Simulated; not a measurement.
**MoS2: field gradients at two levels of theory**

Cell: a COD entry, its atoms then relaxed with PBE in this cell.

```cif
data_MoS2
_symmetry_space_group_name_H-M 'P6_3/mmc'
_symmetry_Int_Tables_number 194
_cell_length_a 3.1400
_cell_length_b 3.1400
_cell_length_c 12.5300
_cell_angle_alpha 90.000
_cell_angle_beta 90.000
_cell_angle_gamma 120.000
loop_
_atom_site_label
_atom_site_type_symbol
_atom_site_symmetry_multiplicity
_atom_site_Wyckoff_symbol
_atom_site_fract_x
_atom_site_fract_y
_atom_site_fract_z
Mo Mo 2 c 0.3333 0.6667 0.2500
S S 4 f 0.3333 0.6667 0.6245
```

One atom of each set is listed.

First run. All values are calculated (DFT, PBE, plane waves and PAW, scalar-relativistic, collinear spin, 420 eV cutoff, Γ-centred 16×16×4 k-points, Fermi–Dirac smearing 0.02 eV), not measured. Start moments as typed (μB): 2 on each Mo, none on the rest.

| site | V_zz (10²¹ V/m²) | η |
| --- | --- | --- |
| Mo | -7.15 | 0.00 |
| S | -5.18 | 0.00 |

Second run. The same atoms and settings, except that the functional is LDA.

Q: Given the first result, estimate the second.

A: 

```tsv
site	V_zz	η	change of V_zz
Mo	-7.24	0.00	-0.09
S	-5.19	0.00	-0.01
```

The largest change of V_zz is on Mo, from -7.15 to -7.24. In per cent, |V_zz| changes by +1 on Mo, 0 on S (all sites that start above 0.5).

Without spin–orbit coupling (the program notes it for Mo) the gradients can shift by some per cent, and by up to a factor of two, as the program warns. The start moments die out, and the run ends without spin.
For the second run: At this cell the principal stresses reach 5 GPa in size with LDA, which can matter for small gradients. The largest force is 0.4 eV/Å, so the atoms aren't at the calculated equilibrium and relaxing them would move these values.

Of two timed runs behind this (inputs of 6 atoms), the shorter took 16 s of wall time and the longer 40 s, on one thread of AMD EPYC 9R45 (Zen 5). Launch command: `dft run input.yaml --threads 1 --pin off --max-ram 3072MiB --backend cpu --events-out ev --progress --plain --runs-dir out`. The hosts were shared with other jobs. The program was a development build.
